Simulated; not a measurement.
### Question
LaH2 (fluorite, Fm-3m) is relaxed with PBE in a plane-wave PAW code. What lattice parameters of the conventional cell result?

### Answer
a = 5.661 Å.

### Question
Is it a metal or does it have a gap at this level?

### Answer
No gap at this level.

The first step of the workflow began from a Materials Project structure, measured or hypothetical; the Crystallography Open Database files this formula in space group No. 225, but the cells were not matched. Its standing as an ambient phase is unchecked. Symmetry was held in the PBE relaxation; its stability against distortions is not shown here. Spin–orbit coupling is left out wherever it is not named.

Potentials: the later of the program's two PAW sets.
